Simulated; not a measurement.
MoAs4Si2:
```xyz
7
Lattice="3.6176 0.0000 0.0000 -1.8088 3.1329 0.0000 0.0000 0.0000 46.0000" Properties=species:S:1:pos:R:3 pbc="T T F"
As     0.0000     2.0886    18.0370
Si     1.8088     1.0443    19.1510
As     1.8088     1.0443    21.5056
Mo     0.0000     0.0000    23.0000
As     1.8088     1.0443    24.4944
Si     1.8088     1.0443    26.8490
As     0.0000     2.0886    27.9630
```
Free-standing layer in the xy plane with vacuum along z and no interaction between images.

Relaxed with PBE.

Problem. All from PBE (plane waves, PAW), unless another level is named. Give the gap with spin–orbit coupling.

Solution. 0.50 eV.

Problem. What about the electron effective mass, in the valley at K?

Solution. 0.53 mₑ.

Space group P-6m2 (MA2Z4 (prismatic core, outer Z over the empty site)-type). The layer was typed in or built on a layer type; whether it exists free-standing was not checked. The PBE relaxation kept the symmetry of its start; its stability against distortions is not shown here. No spin polarisation was allowed. Spin–orbit coupling is left out wherever it is not named.

Potentials: the earlier of the program's two PAW sets.
